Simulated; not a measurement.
YPd₃ (Cu3Au type, Pm-3m) at seven volumes, the unnamed program at the PBE level (PAW), scaled uniformly. One row is withheld.

```csv
V (Å³/atom),P (GPa)
16.005,14.81
16.532,8.97
17.060,?
17.588,0.00
18.115,-3.43
18.643,-6.31
19.171,-8.72
```

Q: Fit the shown pressures and predict the withheld one.

A: P = (3/2)B₀(x^(7/2) − x^(5/2))[1 + (3/4)(B′ − 4)(x − 1)] with x = (V₀/V)^(2/3). Least squares on the six rows gives V₀ = 17.587 Å³/atom, B₀ = 125 GPa, B′ = 4.88. At V = 17.060, x = 1.0205 and P = 4.10 GPa. The run itself gave 4.09 GPa.

The workflow started from an entry of the Crystallography Open Database (COD). Its standing as an ambient phase is unchecked. Symmetry was held in the PBE relaxation; its stability against distortions is not shown here. The run is not spin-polarised.

Potentials: the later of the program's two PAW sets.
